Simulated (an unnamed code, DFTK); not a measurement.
This is a calculation of TiSe for DFTK 0.8.2. The cell comes from a database or a generator and needn't be the stable form of this composition.

run.jl

```julia
using DFTK
using PseudoPotentialData
using Unitful, UnitfulAtomic
using LinearAlgebra, Printf
include("save.jl")
disable_threading()

# lattice vectors are the columns
lattice = austrip(1u"Å") * [      4.178357            0.0            0.0;
                      0.0       4.178357            0.0;
                      0.0            0.0       5.984423]
symbols   = [:Se, :Se, :Ti, :Ti]
positions = [[0.0, 0.5, 0.760556],
             [0.5, 0.0, 0.239444],
             [0.0, 0.0, 0.0],
             [0.5, 0.5, 0.0]]
pseudopotentials = PseudoFamily("dojo.nc.sr.pbesol.v0_4_1.standard.upf")
elements = Dict(s => ElementPsp(s, pseudopotentials) for s in unique(symbols))
atoms    = [elements[s] for s in symbols]

build_model(lattice, positions; symmetries=true) =
    model_DFT(lattice, atoms, positions;
              functionals=PBEsol(),
              temperature=austrip(0.05u"eV"),
              smearing=Smearing.FermiDirac(),
              symmetries)
Ecut  = 43.0  # hartree
kgrid = [7, 7, 5]
tol   = 1e-6
to_GPa = ustrip(uconvert(u"GPa", 1u"hartree/bohr^3"))

model = build_model(lattice, positions)
basis = PlaneWaveBasis(model; Ecut, kgrid)
display(basis)
scfres = self_consistent_field(basis;
                               tol,
                               nbandsalg=AdaptiveBands(model; n_bands_converge=35))
display(scfres.energies)
@printf "Fermi level: %.6f eV\n" ustrip(auconvert(u"eV", something(scfres.εF, NaN)))
forces = compute_forces_cart(scfres)
println("Forces (eV/Å)")
for (s, f) in zip(symbols, forces)
    @printf "%-3s %12.6f %12.6f %12.6f\n" s ustrip.(auconvert.(u"eV/Å", f))...
end
stress = compute_stresses_cart(scfres)
println("Stress (GPa)")
display(round.(stress * to_GPa; digits=4))
println("Levels at the first k-point (eV): ", round.(ustrip.(auconvert.(u"eV", scfres.eigenvalues[1][1:scfres.n_bands_converge])); digits=4))
save_scf!(scfres; forces, stress)
```

Potentials or basis: dojo.nc.sr.pbesol.v0_4_1.standard.upf (PBEsol).

Command:

```bash
$ julia --threads=1 run.jl  # save.jl only writes the numbers to a file and isn't shown; printed stress counts tension as positive
```

Problem. What does the same run look like in the unnamed code? Potentials or basis there: unnamed-code PAW, cutoff 420 eV.

Solution. As run (cutoffs and basis follow the program's own potentials, and thresholds, step limits or extra output files can differ):

input.yaml

```yaml
crystal:
  lattice:
    - [4.178357, 0.0, 0.0]
    - [0.0, 4.178357, 0.0]
    - [0.0, 0.0, 5.984423]
  atoms:
    - { symbol: Se, position: [0.0, 0.5, 0.760556] }
    - { symbol: Se, position: [0.5, 0.0, 0.239444] }
    - { symbol: Ti, position: [0.0, 0.0, 0.0] }
    - { symbol: Ti, position: [0.5, 0.5, 0.0] }
hamiltonian:
  xc: pbesol
  pseudopotentials: { kind: paw }
kpoints:
  mp_grid: { grid: [7, 7, 5] }
scf:
  occupations: { method: fermi_dirac, width: 0.05 }
output:
  forces: true
  stress: true
  eigenvalues: true
  write_density: true
  write_potential: true
  elf: true
  volumetric_format: npy
```

Potentials or basis: unnamed-code PAW.

Launch:

```console
$ dft run input.yaml --threads 1 --pin off --max-ram 3584MiB --backend cpu --events-out ev --progress --plain --runs-dir out
```

Both were run:

|  | DFTK | unnamed code |
| --- | --- | --- |
| Pressure | -2.9 GPa | -2.8 GPa |
| Largest force | 0.354 eV/Å | 0.344 eV/Å |

The unnamed code's pressure holds a Pulay term of +0.01 GPa for its cutoff of 420 eV, which the other run lacks.

The unnamed code's potentials were made for PBE.

Where the unnamed code's input types no cutoff or centring, it takes its own default and a Γ-centred mesh.

Pressure is positive in compression.

Wall time with 4 atoms in the input: PBEsol single point in the unnamed code, 6 s on one thread of Intel Xeon at 2.3 GHz. The hosts were shared with other jobs. The unnamed code was a development build.
